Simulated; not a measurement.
**Calculated with an electronic-structure code: TiO2, settings compared**

input.yaml:

```yaml
crystal:
  lattice:
    - [-1.78777687, 1.86863831, 4.78146718]
    - [1.92815204, -1.74962252, 4.78995702]
    - [1.83219723, 1.79404288, -4.73416122]
  atoms:
    - { symbol: Ti, position: [0.99982601, 0.00220881, 0.01103794] }
    - { symbol: Ti, position: [0.73876171, 0.23284559, 0.48909131] }
    - { symbol: O, position: [0.18993838, 0.18101693, 0.00622509] }
    - { symbol: O, position: [0.96744263, 0.45013105, 0.54196432] }
    - { symbol: O, position: [0.57726648, 0.05511973, 0.49789395] }
    - { symbol: O, position: [0.82231938, 0.8203227, 0.00101372] }
kpoints:
  mp_grid: { grid: [5, 5, 7], shift: [0.0, 0.0, 0.5] }
magnetization:
  spin_polarized: true
scf:
  occupations: { method: fermi_dirac, width: 0.1077 }
hamiltonian:
  pseudopotentials: { kind: paw }
  xc: r2scan
basis:
  ecutwfc: 500
output:
  forces: true
  stress: true
  eigenvalues: true
```

The command:

```bash
dft run input.yaml --threads 1 --pin off --max-ram 2560MiB --backend cpu --events-out ev --progress --plain --runs-dir out
```

Origin of the cell: a strained cell with displaced atoms, so it need not be a known compound.

Output of this run (shortened):

```
basis.fft_grid_basis auto: the FFT boxes are laid along the combinations [[1, 0, 1], [0, 1, 1], [0, 0, 1]] of the cell's own vectors, 3.663, 3.761 and 5.384 Å long. The dense box has 27×30×40 points. […]
band count auto-derived: 32 (N_el = 48.0; filled up to band 24; 30 by the electrons, moments and atoms)
Pseudopotentials: kind: paw
Pseudopotential: Ti, paw, valence charge 12, recommended cutoff 500 eV (meta_gga), Ti.paw
Pseudopotential: O, paw, valence charge 6, recommended cutoff 500 eV (meta_gga), O.paw
Functional definition: r2SCAN
  exchange = r2scan_x(k0 = k0, k1 = k1, a1 = a1)
  correlation = r2scan_c
Crystal: 6 atoms, lattice volume = 65.879 Å³
Basis set: ecut = 500 eV, 1673 PW (Γ), FFT grids on a1+a3, a2+a3, a3, exchange–correlation on 108×120×160 points (64 copies of the dense FFT grid, shifted against one another)
Bands: 32, of which v1, the nominal top of the filled ones, is band 24 counted from 1 (23 counted from 0)
[… 9 lines left out …]
Initial density: superposition of atomic densities (chi_scale 0.1, normalization cell, long waves kept (reshape's long-wave potential 0.00 eV rms))
Functional: x = r2scan, c = r2scan; τ floored in thin density (d = 2e-4 eV/Å³)
SCF iter   1: F=—  HF=-7290.495787 eV  Δρ=5.06e-2  dr2=6.85e0  dr2_τ=3.01e-1  dr2_m=0.00e0  M=0.000 μB ∫|m|=0.000 μB
SCF iter   2: F=—  HF=-7289.494486 eV  Δρ=2.80e-2  dr2=2.19e0  dr2_τ=3.09e-2  dr2_m=0.00e0  M=0.000 μB ∫|m|=0.000 μB  defer=94
SCF iter   3: F=—  HF=-7289.032704 eV  Δρ=1.51e-2  dr2=5.55e-1  dr2_τ=5.88e-3  dr2_m=1.48e-2  M=0.244 μB ∫|m|=0.244 μB  defer=94
SCF iter   4: F=—  HF=-7289.401773 eV  Δρ=1.48e-2  dr2=5.43e-1  dr2_τ=6.03e-3  dr2_m=1.16e-2  M=0.000 μB ∫|m|=0.041 μB  defer=70
SCF iter   5: F=—  HF=-7289.397535 eV  Δρ=9.17e-3  dr2=2.62e-1  dr2_τ=2.26e-3  dr2_m=0.00e0  M=0.000 μB ∫|m|=0.000 μB  defer=9
[… 3 lines left out …]
SCF iter   9: F=—  HF=-7289.389416 eV  Δρ=2.49e-4  dr2=1.38e-4  dr2_τ=3.12e-6  dr2_m=0.00e0  M=0.000 μB ∫|m|=0.000 μB  defer=54
SCF iter  10: F=—  HF=-7289.389471 eV  Δρ=1.03e-4  dr2=2.40e-5  dr2_τ=8.48e-7  dr2_m=0.00e0  M=0.000 μB ∫|m|=0.000 μB  defer=54
SCF iter  11: F=—  HF=-7289.389476 eV  Δρ=2.88e-5  dr2=1.61e-6  dr2_τ=6.09e-8  dr2_m=0.00e0  M=0.000 μB ∫|m|=0.000 μB  defer=55
SCF iter  12: F=—  HF=-7289.389477 eV  Δρ=9.97e-6  dr2=2.02e-7  dr2_τ=7.28e-9  dr2_m=0.00e0  M=0.000 μB ∫|m|=0.000 μB  defer=55
SCF iter  13: F=-7289.389477 eV  HF=-7289.389477 eV  Δρ=3.79e-6  dr2=3.51e-8  dr2_τ=1.17e-9  dr2_m=0.00e0  M=0.000 μB ∫|m|=0.000 μB
SCF 1 converged in 13 iterations: F = -7289.389477 eV  dr2 = 3.51e-8
SCF converged after 13 iterations
Magnetization: 0.0000 μB (24.0000 up, 24.0000 down)
Absolute magnetization: 0.0000 μB (∫|ρ↑−ρ↓|)
Spin contamination: 0.0000 ħ² per cell (⟨S²⟩ above its minimum at these occupations)
Per-site moments (μB) at R_I (Å): [(0.0, 0.690363), (0.0, 0.687132), (0.0, 0.737800), (0.0, 0.780566), (0.0, 0.687132), (0.0, 0.690363)]
Free energy (F): -7289.389477 eV
Harris-Foulkes:  -7289.389477 eV  (|F-HF|=9.05e-10)
Internal energy: -7289.389475 eV  (E = F + TS)
E sigma→0 (E₀):  -7289.389476 eV
Entropy (-TS):   -0.000002 eV (-0.000 meV/atom)
Fermi energy:    9.362282 eV
--- Per-component energies (eV) ---
  E_band       = -476.548695
  E_kinetic    = 1274.705841
  E_local      = -3780.624965  (includes V_loc(G=0)·N_el)
  E_nonlocal   = 195.665866
  E_hartree    = 1495.749656
  E_xc         = -486.719773
  E_vxc        = -699.244694  (∫ρ·V_xc dr)
  E_paw        = -2752.288070  (= ΣΔE_a)
  E_vpaw       = -504.632449  (= ΣTr[D̂ρ^β])
  E_aug_tail   = 0.004360  (compensation charges beyond the density's cutoff)
  E_vtau       = 46.077521  (kinetic-family band-sum trace: ∫τ·v_τ [+ j·A + Jᵃ·Aᵃ] dr)
  E_ewald      = -3235.247712
  E_core_change = -0.634678  (= ΣΔE_core)
  E_smearing   = -0.000002  (= −TS)
[… 4 lines left out …]
  atom   2  Ti     0.203058    -0.193390     5.894525
  atom   3  O      0.186455    -0.481877     6.689818
  atom   4  O     -1.459735     0.279742     4.156436
  atom   5  O     -0.113075     0.326254    -9.046977
  atom   6  O      0.808769    -0.481427    -9.692583
  max |Σ_I F_I| component: 3.64e-5 eV/Å
--- Stress (GPa, compression-positive) ---
        6.760629      -0.982368      -2.429437
       -0.982367      22.757357      -0.589037
       -2.429435      -0.589041      88.779266
  P = ⅓ Tr σ = 39.4324 GPa (394.324 kbar)
```

The same input was run again with these changes:

1. `hamiltonian.xc` r2scan → lda
2. `scf.occupations.width` 0.1077 → 0.001; `basis.ecutwfc` 500 → "550 eV"; `basis.xc_grid` default → 2
3. `basis.xc_grid` default → 3; `scf.algorithm` default → density_mixing
4. `magnetization` { spin_polarized: true } → { spin_polarized: true } (starts: small); `basis.ecutrho_ratio` default → 4; typed moments: Ti1 0.2, Ti2 0.2, O3 0.2, O4 0.2, O5 0.2, O6 0.2

```json
{"run": "base", "end": "converged", "SCF iterations": "13", "P (GPa)": "39.43", "max force component (eV/Å)": "9.693", "moment (μB)": "0.00", "ΔE(σ→0) (meV/atom)": "0"}
{"run": "1", "end": "converged", "SCF iterations": "14", "P (GPa)": "30.30", "max force component (eV/Å)": "9.013", "moment (μB)": "0.00", "ΔE(σ→0) (meV/atom)": "–"}
{"run": "2", "end": "converged", "SCF iterations": "13", "P (GPa)": "39.41", "max force component (eV/Å)": "9.687", "moment (μB)": "0.00", "ΔE(σ→0) (meV/atom)": "-1.65"}
{"run": "3", "end": "converged", "SCF iterations": "13", "P (GPa)": "39.43", "max force component (eV/Å)": "9.693", "moment (μB)": "0.00", "ΔE(σ→0) (meV/atom)": "0.00"}
{"run": "4", "end": "converged", "SCF iterations": "15", "P (GPa)": "39.43", "max force component (eV/Å)": "9.693", "moment (μB)": "0.00", "ΔE(σ→0) (meV/atom)": "0.00"}
```

Energies are compared only where functional, datasets, charge and starting cell are the same.

Caveats of the base run: spin is on but no moment was typed; the given cell is far from equilibrium, with atoms too close or a volume far off.

Run 4: a starting moment was lost.

Time of the base run: 58 s on 1 thread of Intel(R) Xeon(R) Platinum 8488C (Sapphire Rapids), with other jobs on the host, peak memory 0.71 GiB, from the program's own first density.
